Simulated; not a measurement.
Sr3Sn2O7 in space group I4/mmm (No. 139; Pearson symbol tI24) under volume change, the unnamed program at the PBE level (PAW), shape and atoms relaxed at each volume.

```
V (Å³/atom)  E − E(relaxed) (meV/atom)  P (GPa)  gap on the k-mesh (eV)
-----------  -------------------------  -------  ----------------------
13.366                            53.8    14.24                    2.89
13.806                            22.5     8.67                    2.54
14.247                             5.3     3.96                    2.21
14.688                             0.0     0.00                    1.92
15.128                             4.7    -3.33                    1.65
15.569                            17.8    -6.11                    1.40
16.010                            37.9    -8.43                    1.18
```

Q: What does a third-order Birch–Murnaghan fit give for V₀, B₀ and B′?

A: V₀ = 14.69 Å³/atom, B₀ = 120 GPa, B′ = 4.8.

Q: How does the gap respond to pressure near equilibrium?

A: dE_g/d ln V ≈ -9.4 eV, so dE_g/dP = −(dE_g/d ln V)/B₀ ≈ 78 meV/GPa (for the gap sampled on this mesh).

A made-up cell: these elements were put on the sites of a structure type; neither database checked (COD, Materials Project) lists it. COD files the formula under space group No. 63. Its standing as an ambient phase is unchecked. The cell was relaxed with PBE under the symmetry of its start; its stability against distortions is not shown here. Spin–orbit coupling is left out wherever it is not named.

Potentials: the earlier of the program's two PAW sets.
